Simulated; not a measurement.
Relaxation of GaSb

Theory: DFT PBE+D3(BJ), scalar-relativistic, plane waves, PAW. (420 eV cutoff, 12×12×12 k-mesh, Gaussian smearing of 0.10 eV, no spin polarisation)

What was changed in TlSb: Tl → Ga on all its sites, cell and atoms relaxed.

Command:

```bash
dft run input.yaml --threads 1 --pin off --max-ram 1331MiB --backend cpu --events-out ev --progress --plain --runs-dir out
```

Input:

```yaml
crystal:
  lattice:
    - [3.6115010851, 0.0, 0.0]
    - [0.0, 3.6115010851, 0.0]
    - [0.0, 0.0, 3.6115010851]
  atoms:
    - { symbol: Ga, position: [0.0, 0.0, 0.0] }
    - { symbol: Sb, position: [0.5, 0.5, 0.5] }
basis:
  ecutwfc: 420
kpoints:
  mp_grid: { grid: [12, 12, 12] }
hamiltonian:
  xc: pbe
  dispersion: d3bj
scf:
  occupations: { method: gaussian, width: 0.1 }
output:
  forces: true
  stress: true
  eigenvalues: true
relax:
  adjacent_minimum: "off"
  f_tol: 0.01
  max_steps: 60
  cell: { stress_tol: 0.1 }
```

F is the free energy. Steps run on the plane waves of an earlier cell, but the last one, and at times one on the way, on a freshly chosen basis, so a repeated geometry can differ a little in energy.

Steps:

```json
{"step": "1", "F − F(1) (eV)": "0.0000", "largest force component (eV/Å)": "0.000", "V (Å³/atom)": "23.552", "P (GPa)": "-2.86"}
{"step": "2", "F − F(1) (eV)": "-0.0257", "largest force component (eV/Å)": "0.000", "V (Å³/atom)": "22.066", "P (GPa)": "0.42"}
{"step": "3", "F − F(1) (eV)": "-0.0260", "largest force component (eV/Å)": "0.000", "V (Å³/atom)": "22.247", "P (GPa)": "-0.07"}
{"step": "4", "F − F(1) (eV)": "-0.0253", "largest force component (eV/Å)": "0.000", "V (Å³/atom)": "22.247", "P (GPa)": "-0.06"}
```

Relaxed structure:

```cif
data_structure
_symmetry_space_group_name_H-M 'P 1'
_symmetry_Int_Tables_number 1
_cell_length_a 3.5435
_cell_length_b 3.5435
_cell_length_c 3.5435
_cell_angle_alpha 90.000
_cell_angle_beta 90.000
_cell_angle_gamma 90.000
_cell_volume 44.49
loop_
_atom_site_label
_atom_site_type_symbol
_atom_site_fract_x
_atom_site_fract_y
_atom_site_fract_z
_atom_site_occupancy
Ga1 Ga 0.00000 0.00000 0.00000 1
Sb1 Sb 0.50000 0.50000 0.50000 1
```

Symmetry: Pm-3m, No. 221, cubic system. The conventional cell has a = 3.544 Å, b = 3.544 Å, c = 3.544 Å, α = 90.00°, β = 90.00°, γ = 90.00°. Ga (site symmetry m-3m) is surrounded by 8 Sb at 3.07 Å. Sb (site symmetry m-3m) is surrounded by 8 Ga at 3.07 Å.

The run converged. The run took roughly 15 core-seconds.